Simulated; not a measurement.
This cell of hypothetical GaSb (rock salt) is off equilibrium:

```xyz
2
Lattice="0.0000 2.9017 2.9017 2.9017 0.0000 2.9017 2.9017 2.9017 0.0000" Properties=species:S:1:pos:R:3 pbc="T T T"
Ga     0.0000     0.0000     0.0000
Sb     2.9017     2.9017     2.9017
```

Level of theory: PBE-D3(BJ) (plane waves to 420 eV, PAW, scalar-relativistic). k mesh 14×14×14 (Γ-centred), Fermi-Dirac smearing 0.05 eV. Energies are smeared free energies. Stress and pressure are positive under compression. GaSb was placed on the given prototype; in this space group it isn't among the measured cells at hand, so it is a hypothetical phase, unless it forms under other conditions; the measured ambient cells at hand have space group No. 216. GaSb was relaxed with its symmetry unable to fall. Spin-orbit coupling is left out, though Sb is heavy. The relaxation of GaSb began in Pnma and ended in this group.

### Question
What is the stress tensor (GPa)?

### Answer
```
   -2.7      0.0      0.0
    0.0     -2.7      0.0
    0.0      0.0     -2.7
```
The pressure, a third of the trace, is -2.7 GPa.

### Question
It is the relaxed cell scaled evenly to V/V₀ = 1.050, atoms relaxed where free. What is its energy relative to the relaxed cell?

### Answer
10 meV/atom.

(Under strain, the slope of the energy per volume gives the stress and its curvature an elastic modulus.)
